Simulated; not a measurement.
TiSe2:
```cif
data_Se2Ti
_chemical_formula_sum 'Ti1 Se2'
_space_group_name_H-M_alt 'P 1'
_space_group_IT_number 1
_cell_length_a 3.55998
_cell_length_b 3.55998
_cell_length_c 6.31789
_cell_angle_alpha 90.000
_cell_angle_beta 90.000
_cell_angle_gamma 120.000
loop_
_space_group_symop_operation_xyz
  'x, y, z'
loop_
_atom_site_label
_atom_site_type_symbol
_atom_site_fract_x
_atom_site_fract_y
_atom_site_fract_z
_atom_site_occupancy
Ti1 Ti 0.00000 0.00000 0.00000 1
Se1 Se 0.33333 0.66667 0.24033 1
Se2 Se 0.66667 0.33333 0.75967 1
```

Relaxed with r²SCAN.

Which orbitals make up the states near the Fermi level in r²SCAN in a plane-wave PAW code?

Within 0.5 eV of the Fermi level: Ti 3d 70 %, Se 4p 26 %. Projections are on Löwdin-orthogonalised atomic valence shells; empty p or d shells of many metals are not among them.

Tabulate the density of states.

States/eV per cell of 3 atoms, in 0.25 eV bins, energy from the Fermi level.

| E (eV) | total | Se 4p | Ti 3d | Se 4s |
|---|---|---|---|---|
| -7.85 | 0.00 | 0.00 | 0.00 | 0.00 |
| -7.60 | 0.00 | 0.00 | 0.00 | 0.00 |
| -7.35 | 0.00 | 0.00 | 0.00 | 0.00 |
| -7.10 | 0.00 | 0.00 | 0.00 | 0.00 |
| -6.85 | 0.00 | 0.00 | 0.00 | 0.00 |
| -6.60 | 0.00 | 0.00 | 0.00 | 0.00 |
| -6.35 | 0.00 | 0.00 | 0.00 | 0.00 |
| -6.10 | 0.00 | 0.00 | 0.00 | 0.00 |
| -5.85 | 0.00 | 0.00 | 0.00 | 0.00 |
| -5.60 | 0.00 | 0.00 | 0.00 | 0.00 |
| -5.35 | 0.49 | 0.34 | 0.07 | 0.01 |
| -5.10 | 1.21 | 0.85 | 0.18 | 0.02 |
| -4.85 | 1.51 | 1.09 | 0.22 | 0.04 |
| -4.60 | 2.30 | 1.72 | 0.31 | 0.06 |
| -4.35 | 4.39 | 3.50 | 0.59 | 0.09 |
| -4.10 | 3.03 | 2.38 | 0.41 | 0.09 |
| -3.85 | 1.37 | 0.97 | 0.22 | 0.07 |
| -3.60 | 1.67 | 1.18 | 0.37 | 0.04 |
| -3.35 | 1.83 | 1.33 | 0.42 | 0.02 |
| -3.10 | 2.88 | 2.08 | 0.69 | 0.04 |
| -2.85 | 5.34 | 3.58 | 1.58 | 0.08 |
| -2.60 | 5.76 | 3.43 | 2.18 | 0.06 |
| -2.35 | 2.64 | 1.95 | 0.56 | 0.06 |
| -2.10 | 2.32 | 1.83 | 0.38 | 0.05 |
| -1.85 | 2.50 | 2.02 | 0.36 | 0.05 |
| -1.60 | 2.75 | 2.31 | 0.34 | 0.04 |
| -1.35 | 2.35 | 1.95 | 0.32 | 0.02 |
| -1.10 | 1.35 | 1.07 | 0.24 | 0.01 |
| -0.85 | 0.95 | 0.74 | 0.18 | 0.01 |
| -0.60 | 0.70 | 0.55 | 0.14 | 0.00 |
| -0.35 | 0.43 | 0.33 | 0.09 | 0.00 |
| -0.10 | 0.23 | 0.14 | 0.08 | 0.00 |
| 0.15 | 1.07 | 0.17 | 0.86 | 0.01 |
| 0.40 | 1.97 | 0.27 | 1.62 | 0.02 |
| 0.65 | 3.34 | 0.43 | 2.81 | 0.03 |
| 0.90 | 1.73 | 0.31 | 1.39 | 0.00 |
| 1.15 | 2.11 | 0.54 | 1.53 | 0.01 |
| 1.40 | 7.22 | 1.07 | 6.07 | 0.01 |
| 1.65 | 5.87 | 0.80 | 4.92 | 0.01 |
| 1.90 | 0.69 | 0.15 | 0.53 | 0.00 |
| 2.15 | 0.00 | 0.00 | 0.00 | 0.00 |
| 2.40 | 0.97 | 0.29 | 0.61 | 0.03 |
| 2.65 | 2.99 | 1.00 | 1.78 | 0.09 |
| 2.90 | 3.05 | 1.15 | 1.70 | 0.07 |
| 3.15 | 3.94 | 1.63 | 2.10 | 0.08 |
| 3.40 | 4.11 | 1.62 | 2.21 | 0.13 |
| 3.65 | 0.94 | 0.33 | 0.53 | 0.05 |
| 3.90 | 0.00 | 0.00 | 0.00 | 0.00 |
| 4.15 | 0.00 | 0.00 | 0.00 | 0.00 |
| 4.40 | 0.00 | 0.00 | 0.00 | 0.00 |
| 4.65 | 0.00 | 0.00 | 0.00 | 0.00 |

Space group P-3m1 (CdI2 type). The r²SCAN relaxation kept the symmetry of its start. The run is not spin-polarised. A crystal of weakly bound layers computed without a dispersion correction: the cell and the soft elastic constants depend strongly on that. Spin–orbit coupling is left out wherever it is not named.

Potentials: the later of the program's two PAW sets.
